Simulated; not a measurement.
Here is the system:

CaF$_{2}$ (fluorite, space group No. 225), a = b = c = 5.4683 Å, α = β = γ = 90.00°; the cell used has 3 atoms.

This is the HSE06-relaxed structure.

**Question.** All from HSE06 in a plane-wave PAW code, unless another level is named. Predict the Bader charges.

**Answer.** Ca +1.72, F -0.86 e.

Space group Fm-3m (fluorite). The cell was relaxed with HSE06 under the symmetry of its start.

Potentials: the earlier of the program's two PAW sets. The files were generated under PBE; for other functionals the program regenerates the frozen cores, and for LDA and PBEsol the local potential too.
